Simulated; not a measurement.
**Question.** AlCr₂C in space group P6_3/mmc (No. 194; Al on 2d, Cr on 4f, C on 2a) is relaxed with the unnamed program at the PBEsol level (PAW). What lattice parameters of the conventional cell result?

**Answer.** a = 2.813 Å, c = 12.595 Å.

**Question.** Give the free coordinates with the occupied sites.

**Answer.** In one choice of origin and axes:

```
atom  site  symmetry       x       y       z
----  ----  --------  ------  ------  ------
Al      2d      -6m2  0.6667  0.3333  0.2500
Cr      4f       3m.  0.3333  0.6667  0.0843
C       2a      -3m.  0.0000  0.0000  0.0000
```

**Question.** Is it a metal or does it have a gap at this level?

**Answer.** No gap at this level.

Symmetry was held in the PBEsol relaxation; of distortions, only those at the zone centre were tested. The run is not spin-polarised.

Potentials: the earlier of the program's two PAW sets. The files were generated under PBE; for other functionals the program regenerates the frozen cores, and for LDA and PBEsol the local potential too.
